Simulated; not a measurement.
Two-dimensional Cr2OSSe, first-principles data

Cr2OSSe:
```
Cr2OSSe
1.0
    3.86606     0.00000     0.00000
    0.00000     3.86606     0.00000
    0.00000     0.00000    33.00000
O Cr Se S
1 2 1 1
Direct
  0.00000   0.00000   0.50926
  0.00000   0.50000   0.50287
  0.50000   0.00000   0.50287
  0.50000   0.50000   0.45145
  0.50000   0.50000   0.54855
```
The run is spin-polarised; directions of the spins, atom by atom: 0 ↑ ↓ 0 0.
The layer is periodic in x and y and isolated along z.

Method: the unnamed program at the PBE level (PAW). Lattice and atoms are relaxed at this level; other levels are named.

### Structure

| Quantity | Value |
|---|---|
| In-plane lattice | a = 3.866 Å |
| Distance between the outermost nuclei | 3.20 Å |

### Electronic structure

| Property | Result |
|---|---|
| Band gap | 0.37 eV (indirect) |
| Valence-band maximum | at X |
| Conduction-band minimum | at Γ |
| Ionisation potential (Kohn–Sham) | 5.80 from the upper, 5.26 eV from the lower vacuum level |
| Electron affinity (Kohn–Sham) | 5.43 from the upper, 4.89 eV from the lower vacuum level |
| Electron effective mass, in the valley at Γ | band 1: 0.58 along x, 0.19 along y (mₑ); band 2: 0.19 along x, 0.58 along y (mₑ) |
| Hole effective mass, in the valley at X = (0, ½, 0) | 14 along x, 0.92 along y (mₑ) |
| Step of the vacuum level across the layer | 0.54 eV |

### Magnetism

| Quantity | Result |
|---|---|
| Magnetic order | antiferromagnetic |
| Net moment | 0.00 μB per atom |

Space group P4mm (V2Se2O-type). The layer was typed in or built on a layer type; whether it exists free-standing was not checked. Symmetry was held in the PBE relaxation, as lowered by the spin order; whether a distortion lowers the energy is not shown. Spin order of the final state: antiferromagnetic, chosen from 5 collinear starts compared on coarse meshes (ties went to the first, and starts can fall back to one state), not a proven ground state. No Hubbard U is applied. Point labels and valley counts follow the cell and symmetry of the run, lower than the named group. Scalar-relativistic: spin–orbit coupling is off unless named, which matters more the heavier the elements.

Potentials: the later of the program's two PAW sets.
